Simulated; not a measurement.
Layered crystals: stiff sheets, soft stacks

In a layered crystal C₃₃ measures how stiffly the sheets hold together, C₄₄ how easily they slide, and C₁₁/C₃₃ how unlike sound travels along and across them.

The reference row is MoS2 (P6₃/mmc). Hexagonal and trigonal crystals, c along the stacking.

Computed with a plane-wave PAW program. C₁₁, C₃₃, C₄₄: r²SCAN with a dispersion term, elastic tensor; density: r²SCAN, relaxed cell. The D4 dispersion term is added in values of the rows ZrS2, Bi2Te3, graphite, WSe2, TiTe2, MoTe2, GeSb2Te4, hexagonal BN, MoS2 (R3m), WS2, SnSe2, Bi2Se3, MoS2 (P6₃/mmc).

Model: anisotropy = C₁₁/C₃₃; longitudinal speed in the plane = √(C₁₁/ρ); longitudinal speed along c = √(C₃₃/ρ); transverse speed along c = √(C₄₄/ρ).

```tsv
crystal	C₁₁ (GPa)	C₃₃ (GPa)	C₄₄ (GPa)	density (g/cm³)	C₁₁/C₃₃	in-plane speed (km/s)	cross-plane speed (km/s)	shear speed along c (km/s)
ZrS2 (CdI2 type)	140	29.2	7.80	3.71	4.8	6.1	2.8	1.45
Bi2Te3 (R-3m)	68.1	28.9	17.5	7.53	2.4	3.0	2.0	1.52
graphite	1090	36.0	3.97	2.26	30	22.0	4.0	1.33
WSe2 (P6₃/mmc)	200	43.2	14.3	9.09	4.6	4.7	2.2	1.25
TiTe2 (CdI2 type)	81.5	30.1	14.0	6.08	2.7	3.7	2.2	1.52
MoTe2 (P6₃/mmc)	126	38.4	16.2	7.51	3.3	4.1	2.3	1.47
GeSb2Te4 (R-3m)	82.3	35.6	20.0	6.29	2.3	3.6	2.4	1.78
hexagonal BN	921	33.2	5.48	2.31	28	20.0	3.8	1.54
MoS2 (R3m)	231	40.1	14.1	4.89	5.8	6.9	2.9	1.70
WS2 (P6₃/mmc)	253	44.5	14.2	7.53	5.7	5.8	2.4	1.37
SnSe2 (CdI2 type)	110	24.7	8.02	5.76	4.5	4.4	2.1	1.18
Bi2Se3 (R-3m)	83.4	31.6	16.1	7.42	2.6	3.4	2.1	1.47
MoS2 (P6₃/mmc), reference	230	44.1	14.0	4.88	5.2	6.9	3.0	1.69
```

Runs started from generated or typed cells of the structure named: ZrS2; Bi2Te3; graphite; TiTe2; MoTe2; GeSb2Te4; hexagonal BN; MoS2 (R3m); SnSe2; Bi2Se3; MoS2 (P6₃/mmc). Spin–orbit coupling is left out unless named.

Arithmetic for graphite:

1. anisotropy: 1090/36.0 = 30
2. in-plane speed: √(1090/2.26) = 22.0 km/s
3. cross-plane speed: √(36.0/2.26) = 4.0 km/s
4. shear speed along c: √(3.97/2.26) = 1.33 km/s

By anisotropy (highest first): graphite (30 ± 3.7) ≈ hexagonal BN (28 ± 3.4), MoS2 (R3m) (5.8 ± 0.71) ≈ WS2 (5.7 ± 0.70) ≈ MoS2 (P6₃/mmc) (5.2 ± 0.64) ≈ ZrS2 (4.8 ± 0.59) ≈ WSe2 (4.6 ± 0.56) ≈ SnSe2 (4.5 ± 0.55), MoTe2 (3.3 ± 0.40), TiTe2 (2.7 ± 0.33) ≈ Bi2Se3 (2.6 ± 0.32) ≈ Bi2Te3 (2.4 ± 0.29) ≈ GeSb2Te4 (2.3 ± 0.28). The ± follows from allowances picked for this note (C₁₁ 5 %, C₃₃ 5 %, 10 % for the model), carried to first order and added in quadrature; ≈ joins neighbours closer than their two ± added in quadrature.

Pareto front for high C₁₁ and low C₄₄: graphite (1090, 3.97). The reference is off the front.

The usual expectation is that C₄₄ rises with C₃₃ (both come from the same contacts between layers). These rows show no such trend (rank correlation 0.12 over 13 rows); without Bi2Te3 it is 0.32.

C₃₃ and C₄₄ depend strongly on the dispersion correction. Where several phases of a formula are at hand, those over 0.1 eV/atom above the lowest were not drawn (by r²SCAN where it compared them, else by the largest value; a layered or molecular lowest phase counts only with a dispersion term); other phases could lie lower still. Rows were sampled with a lean to familiar crystals, related or not, whatever their agreement with measurement; tables with many equal figures were not kept. Limits of the draw: C₄₄ over 0.3 GPa; no unfamiliar magnets, and cubic perovskites only if shown or known to be stable. As a rule kept out of such tables: 4f compounds, open-shell compounds run without a Hubbard term, cells found unstable in the tests at hand, cells close to a higher symmetry, and runs set to a pressure or over 12 % in volume from the crystal's fullest run.
